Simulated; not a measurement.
Input:

Input:
```yaml
crystal:
  lattice:
    - [4.1210145808, 0.0, 0.0]
    - [-2.0605072904, 3.5689033164, 0.0]
    - [0.0, 0.0, 6.749271]
  atoms:
    - { symbol: In, position: [0.6666666667, 0.3333333333, 0.0] }
    - { symbol: In, position: [0.3333333333, 0.6666666667, 0.5] }
    - { symbol: P, position: [0.6666666667, 0.3333333333, 0.6252] }
    - { symbol: P, position: [0.3333333333, 0.6666666667, 0.1252] }
kpoints:
  mp_grid: { grid: [7, 7, 4] }
basis: { xc_grid: 2 }
hamiltonian:
  xc: pbesol
  pseudopotentials: { kind: paw }
scf:
  occupations: { method: gaussian, width: 0.05 }
relax:
  f_tol: 0.02
  max_steps: 150
  cell: {}
output: { eigenvalues: true }
```

Output (shortened):

```
Pseudopotential: In, paw, valence charge 13
Pseudopotential: P, paw, valence charge 5
Functional definition: PBEsol
Crystal: 4 atoms, lattice volume = 99.265 Å³
Basis set: ecut = 420 eV, 1943 PW (Γ), exchange–correlation on 60×60×96 points (8 copies of the dense FFT grid, shifted against one another)
Bands: 22, of which v1, the nominal top of the filled ones, is band 18 counted from 1 (17 counted from 0)
Symmetry: 12 space group operations
Space group: P63mc (ITA 186), of the structure as read, at distance tolerance 4.6e-5 Å
k-points: 24 of 196 (time reversal used)
SCF iter   1: F=—  HF=-12531.716493 eV  |F-HF|=—  |Δ(HF+E_count)|=         —  Δρ=5.53e-3  dr2=4.87e-2  ethr=1.77e-3  ⟨swp⟩=7.2  Hψ=2896  notcnv=0
preconditioner: auto → Resta (q_TF=auto, 2.304 Å⁻¹)
SCF iter   2: F=—  HF=-12531.701018 eV  |F-HF|=—  |Δ(HF+E_count)|=   1.55e-2  Δρ=2.21e-3  dr2=7.89e-3  ethr=1.35e-4  ⟨swp⟩=2.0  Hψ=918  notcnv=0
SCF iter   3: F=—  HF=-12531.698951 eV  |F-HF|=—  |Δ(HF+E_count)|=   2.07e-3  Δρ=4.77e-4  dr2=3.26e-4  ethr=2.19e-5  ⟨swp⟩=2.8  Hψ=974  notcnv=0
SCF iter   4: F=—  HF=-12531.699074 eV  |F-HF|=—  |Δ(HF+E_count)|=   1.23e-4  Δρ=1.73e-4  dr2=4.55e-5  ethr=9.06e-7  ⟨swp⟩=3.0  Hψ=996  notcnv=0
SCF iter   5: F=—  HF=-12531.699089 eV  |F-HF|=—  |Δ(HF+E_count)|=   1.43e-5  Δρ=4.06e-5  dr2=2.53e-6  ethr=1.26e-7  ⟨swp⟩=2.0  Hψ=980  notcnv=0
SCF iter   6: F=-12531.699093 eV  HF=-12531.699093 eV  |F-HF|=1.97e-7  |Δ(HF+E_count)|=   4.34e-6  Δρ=8.58e-6  dr2=8.94e-8  ethr=2.78e-10  ⟨swp⟩=5.8  Hψ=2872  notcnv=0
SCF 1 converged in 6 iterations: F = -12531.699093 eV  dr2 = 8.94e-8
relax step   1: F+E_penalty+E_count = -12531.69909324 eV  Δ(F+E_penalty+E_count) = +0.000e0 eV  max|allowed force component| = 3.498e-3 eV/Å  Δτ_max = 0.0000 Å  P = +1.565 GPa  Ω = 99.265 Å³  (6 SCF iters, dr2 threshold 1.00e-7 eV, accepted)
Crystal: 4 atoms, lattice volume = 101.902 Å³
Basis set: ecut = 420 eV, 1973 PW (Γ), exchange–correlation on 60×60×96 points (8 copies of the dense FFT grid, shifted against one another)
iter 1 solved again at ethr=7.61e-6 eV; its pass at ethr=3.10e-3 eV (dr2=2.74e-3 eV) is discarded
SCF iter   1: F=—  HF=-12531.709554 eV  |F-HF|=—  |Δ(HF+E_count)|=         —  Δρ=1.18e-3  dr2=2.70e-3  ethr=7.61e-6  ⟨swp⟩=2.0  Hψ=3347  notcnv=0
preconditioner: auto → Resta (q_TF=auto, 2.294 Å⁻¹)
SCF iter   2: F=—  HF=-12531.708870 eV  |F-HF|=—  |Δ(HF+E_count)|=   6.84e-4  Δρ=5.37e-4  dr2=4.85e-4  ethr=7.49e-6  ⟨swp⟩=2.0  Hψ=668  notcnv=0
SCF iter   3: F=—  HF=-12531.708826 eV  |F-HF|=—  |Δ(HF+E_count)|=   4.40e-5  Δρ=1.62e-4  dr2=4.18e-5  ethr=1.35e-6  ⟨swp⟩=2.0  Hψ=717  notcnv=0
SCF iter   4: F=—  HF=-12531.708846 eV  |F-HF|=—  |Δ(HF+E_count)|=   2.00e-5  Δρ=3.73e-5  dr2=2.55e-6  ethr=1.16e-7  ⟨swp⟩=2.0  Hψ=692  notcnv=0
SCF iter   5: F=-12531.708848 eV  HF=-12531.708848 eV  |F-HF|=3.17e-7  |Δ(HF+E_count)|=   2.25e-6  Δρ=1.40e-5  dr2=1.93e-7  ethr=1.11e-9  ⟨swp⟩=7.4  Hψ=2646  notcnv=0
SCF 2 converged in 5 iterations: F = -12531.708848 eV  dr2 = 1.93e-7
relax step   2: F+E_penalty+E_count = -12531.70884823 eV  Δ(F+E_penalty+E_count) = -9.755e-3 eV  max|allowed force component| = 5.153e-3 eV/Å  Δτ_max = 0.0015 Å  P = -0.266 GPa  Ω = 101.902 Å³  energy of the carried Pulay correction = -6.324e-4 eV  (5 SCF …
Crystal: 4 atoms, lattice volume = 101.515 Å³
iter 1 solved again at ethr=1.68e-7 eV; its pass at ethr=3.10e-3 eV (dr2=6.03e-5 eV) is discarded
SCF iter   1: F=—  HF=-12531.709326 eV  |F-HF|=—  |Δ(HF+E_count)|=         —  Δρ=1.98e-4  dr2=6.22e-5  ethr=1.68e-7  ⟨swp⟩=3.1  Hψ=3249  notcnv=0
preconditioner: auto → Resta (q_TF=auto, 2.295 Å⁻¹)
SCF iter   2: F=—  HF=-12531.709310 eV  |F-HF|=—  |Δ(HF+E_count)|=   1.65e-5  Δρ=9.44e-5  dr2=1.18e-5  ethr=1.68e-7  ⟨swp⟩=2.0  Hψ=657  notcnv=0
SCF iter   3: F=—  HF=-12531.709307 eV  |F-HF|=—  |Δ(HF+E_count)|=   2.29e-6  Δρ=2.46e-5  dr2=8.12e-7  ethr=3.29e-8  ⟨swp⟩=2.0  Hψ=690  notcnv=0
SCF iter   4: F=-12531.709307 eV  HF=-12531.709307 eV  |F-HF|=1.40e-8  |Δ(HF+E_count)|=   1.36e-7  Δρ=6.86e-6  dr2=7.69e-8  ethr=7.24e-10  ⟨swp⟩=7.3  Hψ=2574  notcnv=0
SCF 3 converged in 4 iterations: F = -12531.709307 eV  dr2 = 7.69e-8
relax step   3: F+E_penalty+E_count = -12531.70930748 eV  Δ(F+E_penalty+E_count) = -4.593e-4 eV  max|allowed force component| = 5.119e-4 eV/Å  Δτ_max = 0.0011 Å  P = -0.012 GPa  Ω = 101.515 Å³  energy of the carried Pulay correction = -5.405e-4 eV  (4 SCF …
Crystal: 4 atoms, lattice volume = 101.515 Å³
iter 1 solved again at ethr=6.41e-7 eV; its pass at ethr=3.10e-3 eV (dr2=2.31e-4 eV) is discarded
SCF iter   1: F=—  HF=-12531.709867 eV  |F-HF|=—  |Δ(HF+E_count)|=         —  Δρ=3.19e-5  dr2=2.14e-7  ethr=6.41e-7  ⟨swp⟩=3.8  Hψ=4470  notcnv=0
preconditioner: auto → Resta (q_TF=auto, 2.295 Å⁻¹)
SCF iter   2: F=—  HF=-12531.709871 eV  |F-HF|=—  |Δ(HF+E_count)|=   3.77e-6  Δρ=1.62e-5  dr2=7.65e-8  ethr=5.95e-10  ⟨swp⟩=3.1  Hψ=1065  notcnv=0
SCF iter   3: F=—  HF=-12531.709871 eV  |F-HF|=—  |Δ(HF+E_count)|=   1.72e-7  Δρ=2.30e-6  dr2=6.39e-9  ethr=2.13e-10  ⟨swp⟩=2.4  Hψ=816  notcnv=0
SCF iter   4: F=—  HF=-12531.709871 eV  |F-HF|=—  |Δ(HF+E_count)|=   4.40e-9  Δρ=7.44e-7  dr2=7.27e-10  ethr=1.77e-11  ⟨swp⟩=2.0  Hψ=720  notcnv=0
SCF iter   5: F=—  HF=-12531.709871 eV  |F-HF|=—  |Δ(HF+E_count)|=   1.21e-9  Δρ=1.91e-7  dr2=7.34e-11  ethr=2.02e-12  ⟨swp⟩=2.0  Hψ=723  notcnv=0
SCF iter   6: F=-12531.709871 eV  HF=-12531.709871 eV  |F-HF|=3.64e-12  |Δ(HF+E_count)|=  1.04e-10  Δρ=3.08e-8  dr2=1.13e-12  ethr=1.00e-12  ⟨swp⟩=6.2  Hψ=2180  notcnv=0
SCF 4 converged in 6 iterations: F = -12531.709871 eV  dr2 = 1.13e-12
relax step   4: F+E_penalty+E_count = -12531.70987144 eV  Δ(F+E_penalty+E_count) = -5.640e-4 eV  max|allowed force component| = 5.204e-4 eV/Å  Δτ_max = 0.0000 Å  P = -0.011 GPa  Ω = 101.515 Å³  stress off target by 1.73e-2 GPa  SCF on the basis re-selected at …
basis re-selected at this cell: Δ(F+E_penalty+E_count) = -5.640e-4 eV, ΔP = +0.001 GPa vs the last step
the relaxation is at rest under the 12 symmetry operations that the run kept from its start: a minimum is not shown …
SCF converged after 6 iterations
Free energy (F): -12531.709871 eV
Harris-Foulkes:  -12531.709871 eV  (|F-HF|=3.64e-12)
Internal energy: -12531.709871 eV  (E = F + TS)
E sigma→0 (E₀):  -12531.709871 eV
Fermi energy:    7.152490 eV
--- Per-component energies (eV) ---
  E_band       = -110.921528
  E_kinetic    = 626.844653
  E_local      = -2813.153193  (includes V_loc(G=0)·N_el)
  E_nonlocal   = 805.578086
  E_hartree    = 1106.847918
  E_xc         = -548.072997
  E_vxc        = -320.142913  (∫ρ·V_xc dr)
  E_paw        = -9278.182635  (= ΣΔE_a)
  E_vpaw       = -623.744035  (= ΣTr[D̂ρ^β])
  E_aug_tail   = 0.000058  (compensation charges beyond the density's cutoff)
  E_ewald      = -2432.135757
  E_core_change = 0.563997  (= ΣΔE_core)
  E_smearing   =  0.000000  (= −TS)
  E_closure    = 0.000000  (closes the sum)
  Σ components = -12531.709871   (vs F -12531.709871, Δ=0.00e0)
  [band-id]    e_kinetic+e_local+e_nonlocal+2·e_hartree+e_vxc+e_vpaw+e_augmentation_tail = -110.921509   (vs E_band -110.921528, Δ=1.89e-5)
--- Forces (eV/Å), atoms counted from 1 ---
  atom   1  In     0.00000000     0.00000000    -0.00052035
  atom   2  In     0.00000000     0.00000000    -0.00052035
  atom   3  P      0.00000000     0.00000000     0.00052037
  atom   4  P      0.00000000     0.00000000     0.00052037
  max |Σ_I F_I| component: 5.38e-8 eV/Å
--- Stress (GPa, compression-positive) ---
       -0.017307       0.000000       0.000000
        0.000000      -0.017307       0.000000
        0.000000       0.000000       0.002177
  P = ⅓ Tr σ = -0.0108 GPa (-0.108 kbar)
--- Band table (eV; the first three rows and the last of 24) ---
  k-point 0: bands = ["-7.4752", "-7.3554", "-7.3486", "-7.3486", "-7.3263", "-7.3263", "-7.2210", "-7.2210", "-7.1870", "-7.1870", "-4.7080", "-2.9782", "1.0306", "5.7937", "5.7937", "6.7267", "6.8328", "6.8328", "7.4695", "7.9546", "10.7055", "10.7055"]
  k-point 1: bands = ["-7.4581", "-7.3735", "-7.3461", "-7.3461", "-7.3303", "-7.3303", "-7.2152", "-7.2152", "-7.1913", "-7.1913", "-4.5314", "-3.3638", "1.7296", "5.1737", "5.9221", "5.9221", "6.6499", "6.6499", "8.1166", "8.5643", "10.8637", "10.8637"]
  k-point 2: bands = ["-7.4163", "-7.4163", "-7.3390", "-7.3390", "-7.3390", "-7.3390", "-7.2025", "-7.2025", "-7.2025", "-7.2025", "-4.0346", "-4.0346", "3.3030", "3.3030", "6.2598", "6.2598", "6.2598", "6.2598", "8.5390", "8.5390", "11.3046", "11.3046"]
  k-point 23: bands = ["-7.4956", "-7.4956", "-7.2960", "-7.2960", "-7.2889", "-7.2889", "-7.2144", "-7.2144", "-7.1998", "-7.1998", "-2.5360", "-2.5360", "1.1821", "1.1821", "3.7167", "3.7167", "5.3127", "5.3127", "9.3017", "9.3017", "11.4244", "11.4244"]
--- Relaxed structure (3 steps of the walk, 3 accepted, 1 SCFs on fresh bases) ---
  F+E_penalty+E_count = -12531.70987144 eV   max|allowed force component| = 5.204e-4 eV/Å   (the final SCF, on the basis selected at the relaxed cell)
  cell:  # Å, volume = 101.5150 Å³
    - [4.1496757428196185, -5.303380324585799e-19, -1.1852914772577632e-18]
    - [-2.0748378714098092, 3.5937246107498506, 5.926457386288836e-19]
    - [-1.9412339454478437e-18, 0.0, 6.807241115629983]
  atoms:
    - { symbol: In, position: [0.6666666666666666, 0.3333333333333333, -6.40000119484128e-5] }
    - { symbol: In, position: [0.3333333333333333, 0.6666666666666666, 0.49993599998805155] }
    - { symbol: P, position: [0.6666666666666666, 0.3333333333333333, 0.6252640000119484] }
    - { symbol: P, position: [0.3333333333333333, 0.6666666666666666, 0.1252640000119484] }
```

Cost: roughly 19 core-seconds on shared cores.

Space group P6_3mc (wurtzite). The cell is a constructed one: a structure type filled with these elements; the Crystallography Open Database copy checked does not list it. It is not the phase usual at ambient conditions (space group No. 216). The PBEsol (later HSE06) relaxation kept the symmetry of its start; its stability against distortions is not shown here. Spin–orbit coupling is left out wherever it is not named.

Potentials: the later of the program's two PAW sets.

The program is a plane-wave DFT code.
